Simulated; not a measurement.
Input file for the program:

Input:
```yaml
crystal:
  lattice:
    - [3.5842693769, 0.0, 0.0]
    - [0.0, 4.7724825474, 0.0]
    - [0.0, 0.0, 31.0]
  periodic: [true, true, false]
  atoms:
    - { symbol: As, position: [0.0, 0.9252498955, 0.5380559165] }
    - { symbol: As, position: [0.5, 0.4252498955, 0.4619440835] }
    - { symbol: As, position: [0.5, 0.5747501045, 0.5380559165] }
    - { symbol: As, position: [0.0, 0.0747501045, 0.4619440835] }
kpoints:
  mp_grid: { grid: [10, 8, 1] }
hamiltonian:
  xc: r2scan
  dispersion: d4
  pseudopotentials: { kind: paw }
scf:
  occupations: { method: gaussian, width: 0.005 }
relax:
  f_tol: 0.005
  max_steps: 150
output:
  eigenvalues: true
  stress: true
  write_potential: true
  volumetric_format: []
```

Output (shortened):

```
WARN output.stress: scf.convergence.dr2_threshold = 2.5e-8 eV (the default of a walk held to its f_tol) is looser than the 4e-10 eV advised for a printed …
Pseudopotential: As, paw, valence charge 15
Functional definition: r2SCAN
Crystal: 4 atoms, lattice volume = 530.282 Å³
Basis set: ecut = 500 eV, 13517 PW (Γ), exchange–correlation on 108×144×960 points (64 copies of the dense FFT grid, shifted against one another)
Bands: 36, of which v1, the nominal top of the filled ones, is band 30 counted from 1 (29 counted from 0)
Symmetry: 8 space group operations
Space group: Pmna (ITA 53), of the structure as read, at distance tolerance 8.1e-5 Å
k-points: 30 of 80
SCF iter   1: F=—  HF=-19458.459570 eV  |F-HF|=—  |Δ(HF+E_count)|=         —  Δρ=1.75e-3  dr2=2.26e-2  dr2_τ=7.99e-3  ethr=1.77e-3  ⟨swp⟩=11.2  Hψ=5547  notcnv=0
preconditioner: auto → Resta (q_TF=auto, 1.897 Å⁻¹)
SCF iter   2: F=—  HF=-19458.467363 eV  |F-HF|=—  |Δ(HF+E_count)|=   7.79e-3  Δρ=7.63e-4  dr2=1.99e-3  dr2_τ=5.40e-5  ethr=3.76e-5  ⟨swp⟩=4.4  Hψ=2890  notcnv=0  defer=56
SCF iter   3: F=—  HF=-19458.468591 eV  |F-HF|=—  |Δ(HF+E_count)|=   1.23e-3  Δρ=3.51e-4  dr2=4.32e-4  dr2_τ=7.09e-6  ethr=3.31e-6  ⟨swp⟩=3.1  Hψ=1651  notcnv=0  defer=56
SCF iter   4: F=—  HF=-19458.468992 eV  |F-HF|=—  |Δ(HF+E_count)|=   4.02e-4  Δρ=5.33e-5  dr2=2.79e-5  dr2_τ=5.55e-7  ethr=7.19e-7  ⟨swp⟩=3.0  Hψ=1720  notcnv=0  defer=56
iter 5 did not close the SCF: its close was put off for the readings that it lacked (scf_convergence_deferred on its scf_iter line)
SCF iter   5: F=-19458.468992 eV  HF=-19458.468991 eV  |F-HF|=4.07e-7  |Δ(HF+E_count)|=   1.15e-6  Δρ=1.11e-5  dr2=5.47e-7  dr2_τ=2.26e-8  ethr=4.65e-8  ⟨swp⟩=3.0  Hψ=2215  notcnv=0  defer=56
SCF iter   6: F=-19458.468992 eV  HF=-19458.468992 eV  |F-HF|=2.97e-7  |Δ(HF+E_count)|=   5.18e-7  Δρ=4.78e-6  dr2=7.65e-8  dr2_τ=2.75e-9  ethr=9.12e-10  ⟨swp⟩=21.7  Hψ=11797  notcnv=0
SCF 1 converged in 6 iterations: F = -19458.468992 eV  dr2 = 7.65e-8
  Residual-converged pass: ⟨swp⟩=1.1  Hψ=1206  notcnv=0  max |occ|·‖R‖ = 7.0e-9 eV (tolerance 1.0e-8 eV)  dr2=7.65e-8  dr2_τ=2.75e-9  dr2_onsite=7.04e-9  max |Δocc| = 0.0e0
relax step   1: F+E_penalty+E_count = -19458.46899198 eV  Δ(F+E_penalty+E_count) = +0.000e0 eV  max|allowed force component| = 4.674e-2 eV/Å  Δτ_max = 0.0000 Å  (6 SCF iters, dr2 threshold 6.25e-7 eV, accepted)
Crystal: 4 atoms, lattice volume = 530.282 Å³
iter 1 solved again at ethr=8.88e-8 eV; its pass at ethr=3.10e-3 eV (dr2=5.33e-5 eV) is discarded
SCF iter   1: F=—  HF=-19458.469159 eV  |F-HF|=—  |Δ(HF+E_count)|=         —  Δρ=1.27e-4  dr2=5.11e-5  dr2_τ=9.25e-5  ethr=8.88e-8  ⟨swp⟩=3.1  Hψ=3579  notcnv=0  defer=56
preconditioner: auto → Resta (q_TF=auto, 1.897 Å⁻¹)
SCF iter   2: F=—  HF=-19458.469251 eV  |F-HF|=—  |Δ(HF+E_count)|=   9.19e-5  Δρ=6.81e-5  dr2=1.07e-5  dr2_τ=1.87e-7  ethr=8.52e-8  ⟨swp⟩=3.4  Hψ=2105  notcnv=0  defer=56
SCF iter   3: F=—  HF=-19458.469256 eV  |F-HF|=—  |Δ(HF+E_count)|=   5.09e-6  Δρ=1.66e-5  dr2=1.54e-6  dr2_τ=2.22e-8  ethr=1.79e-8  ⟨swp⟩=2.9  Hψ=1384  notcnv=0  defer=56
SCF iter   4: F=-19458.469256 eV  HF=-19458.469256 eV  |F-HF|=1.30e-8  |Δ(HF+E_count)|=   1.32e-7  Δρ=2.58e-6  dr2=6.46e-8  dr2_τ=1.31e-9  ethr=2.28e-10  ⟨swp⟩=19.3  Hψ=9989  notcnv=0
SCF 2 converged in 4 iterations: F = -19458.469256 eV  dr2 = 6.46e-8
relax step   2: F+E_penalty+E_count = -19458.46925635 eV  Δ(F+E_penalty+E_count) = -2.644e-4 eV  max|allowed force component| = 7.629e-3 eV/Å  Δτ_max = 0.0036 Å  (4 SCF iters, dr2 threshold 1.37e-7 eV, accepted)
Crystal: 4 atoms, lattice volume = 530.282 Å³
SCF iter   1: F=—  HF=-19458.469267 eV  |F-HF|=—  |Δ(HF+E_count)|=         —  Δρ=2.49e-5  dr2=1.98e-6  dr2_τ=3.63e-6  ethr=3.28e-8  ⟨swp⟩=3.7  Hψ=2677  notcnv=0  defer=56
preconditioner: auto → Resta (q_TF=auto, 1.897 Å⁻¹)
SCF iter   2: F=—  HF=-19458.469271 eV  |F-HF|=—  |Δ(HF+E_count)|=   4.31e-6  Δρ=1.31e-5  dr2=3.82e-7  dr2_τ=7.07e-9  ethr=3.30e-9  ⟨swp⟩=3.4  Hψ=2105  notcnv=0  defer=56
SCF iter   3: F=—  HF=-19458.469271 eV  |F-HF|=—  |Δ(HF+E_count)|=   1.43e-7  Δρ=3.73e-6  dr2=5.79e-8  dr2_τ=1.09e-9  ethr=6.37e-10  ⟨swp⟩=2.7  Hψ=1376  notcnv=0  defer=56
SCF iter   4: F=-19458.469271 eV  HF=-19458.469271 eV  |F-HF|=4.73e-10  |Δ(HF+E_count)|=   5.81e-9  Δρ=4.79e-7  dr2=1.18e-9  dr2_τ=3.49e-11  ethr=4.17e-11  ⟨swp⟩=17.0  Hψ=8630  notcnv=0
SCF 3 converged in 4 iterations: F = -19458.469271 eV  dr2 = 1.18e-9
relax step   3: F+E_penalty+E_count = -19458.46927101 eV  Δ(F+E_penalty+E_count) = -1.466e-5 eV  max|allowed force component| = 7.098e-4 eV/Å  Δτ_max = 0.0007 Å  (4 SCF iters, accepted)
Crystal: 4 atoms, lattice volume = 530.282 Å³
iter 1 solved again at ethr=1.97e-12 eV; its pass at ethr=3.10e-3 eV (dr2=1.18e-9 eV) is discarded
SCF iter   1: F=—  HF=-19458.469271 eV  |F-HF|=—  |Δ(HF+E_count)|=         —  Δρ=4.79e-7  dr2=1.18e-9  dr2_τ=3.49e-11  ethr=1.97e-12  ⟨swp⟩=1.0  Hψ=4060  notcnv=0
preconditioner: auto → Resta (q_TF=auto, 1.897 Å⁻¹)
SCF iter   2: F=-19458.469271 eV  HF=-19458.469271 eV  |F-HF|=2.51e-10  |Δ(HF+E_count)|=  4.33e-10  Δρ=2.40e-7  dr2=2.37e-10  dr2_τ=3.55e-12  ethr=1.97e-12  ⟨swp⟩=10.7  Hψ=7050  notcnv=0
SCF 4 converged in 2 iterations: F = -19458.469271 eV  dr2 = 2.37e-10
WARN: The output density's exchange-correlation potential varies sharply where the density is thin …
the relaxation is at rest under the 8 symmetry operations that the run kept from its start: a minimum is not shown …
SCF converged after 2 iterations
Stability not checked: this state was not tested for a lower state beside it, because too few of the mixer's solves of this state at the end of the SCF gave a …
Free energy (F): -19458.469271 eV
Harris-Foulkes:  -19458.469271 eV  (|F-HF|=2.51e-10)
Internal energy: -19458.469271 eV  (E = F + TS)
E sigma→0 (E₀):  -19458.469271 eV
Fermi energy:    -4.394936 eV
--- Per-component energies (eV) ---
  E_band       = -1865.474309
  E_kinetic    = 409.747882
  E_local      = -127058.572265  (includes V_loc(G=0)·N_el)
  E_nonlocal   = -2680.489471
  E_hartree    = 63449.510647
  E_xc         = -295.837320
  E_vxc        = -336.912054  (∫ρ·V_xc dr)
  E_paw        = -7388.903553  (= ΣΔE_a)
  E_vpaw       = 883.439619  (= ΣTr[D̂ρ^β])
  E_aug_tail   = -0.000026  (compensation charges beyond the density's cutoff)
  E_vtau       = 18.288660  (kinetic-family band-sum trace: ∫τ·v_τ [+ j·A + Jᵃ·Aᵃ] dr)
  E_ewald      = 54112.252659
  E_disp       = -0.348192  (pairwise vdW)
  E_core_change = -5.829631  (= ΣΔE_core)
  E_smearing   =  0.000000  (= −TS)
  E_closure    = 0.000000  (closes the sum)
  Σ components = -19458.469271   (vs F -19458.469271, Δ=0.00e0)
  [band-id]    e_kinetic+e_local+e_nonlocal+2·e_hartree+e_vxc+e_vpaw+e_augmentation_tail+e_vtau = -1865.476360   (vs E_band -1865.474309, Δ=-2.05e-3)
--- Forces (eV/Å), atoms counted from 1 ---
  atom   1  As     0.00000000     0.00052897    -0.00072021
  atom   2  As     0.00000000     0.00052897     0.00072021
  atom   3  As     0.00000000    -0.00052897    -0.00072021
  atom   4  As     0.00000000    -0.00052897     0.00072021
  max |Σ_I F_I| component: 6.94e-18 eV/Å
--- 2D stress c σ (N/m, compression-positive) ---
        0.800513       0.000000       0.000000
        0.000000       0.212848       0.000000
        0.000000       0.000000       0.000000
  P = ½ c Tr σ = 0.5067 N/m
--- Band table (eV; the first three rows and the last of 30) ---
  k-point 0: bands = ["-41.3159", "-41.3089", "-41.2841", "-41.2626", "-41.2501", "-41.2045", "-41.2008", "-41.1975", "-41.1914", "-41.1716", "-41.1698", "-41.1598", "-41.1530", "-41.1324", "-41.1323", "-41.1242", "-41.0993", "-41.0954", "-41.0937", …
  k-point 1: bands = ["-41.3153", "-41.3088", "-41.2829", "-41.2631", "-41.2497", "-41.2103", "-41.2007", "-41.1955", "-41.1925", "-41.1703", "-41.1648", "-41.1618", "-41.1536", "-41.1341", "-41.1291", "-41.1239", "-41.0998", "-41.0957", "-41.0941", …
  k-point 2: bands = ["-41.3138", "-41.3087", "-41.2798", "-41.2646", "-41.2481", "-41.2209", "-41.2002", "-41.1948", "-41.1917", "-41.1672", "-41.1668", "-41.1551", "-41.1548", "-41.1352", "-41.1248", "-41.1228", "-41.1014", "-41.0962", "-41.0950", …
  k-point 29: bands = ["-41.2844", "-41.2844", "-41.2589", "-41.2589", "-41.2196", "-41.2196", "-41.2177", "-41.2177", "-41.1808", "-41.1808", "-41.1774", "-41.1774", "-41.1387", "-41.1387", "-41.1349", "-41.1349", "-41.1082", "-41.1082", "-41.0924", …
  ° read free of the cell's end (the report's vacuum.weakly_bound_levels)
--- Relaxed structure (3 steps of the walk, 3 accepted, 0 SCFs on fresh bases) ---
  F+E_penalty+E_count = -19458.46927101 eV   max|allowed force component| = 7.098e-4 eV/Å
  cell:  # Å, volume = 530.2818 Å³
    - [3.5842693769, 0.0, 0.0]
    - [0.0, 4.7724825474, 0.0]
    - [0.0, 0.0, 31.0]
  atoms:
    - { symbol: As, position: [0.0, 0.9257913571116273, 0.5380994034502845] }
    - { symbol: As, position: [0.5, 0.4257913571116273, 0.46190059654971544] }
    - { symbol: As, position: [0.5, 0.5742086428883726, 0.5380994034502845] }
    - { symbol: As, position: [0.0, 0.07420864288837264, 0.46190059654971544] }
```

Cost: very roughly 4 core-minutes on shared cores.

This run is a variant of the relaxed cell: strain -1 % along x, +0 % along y, atoms relaxed.

The layer was typed in or built on a layer type; whether it exists free-standing was not checked. The strained cell keeps its size and symmetry.

Potentials: the later of the program's two PAW sets.

The program is a plane-wave DFT code.
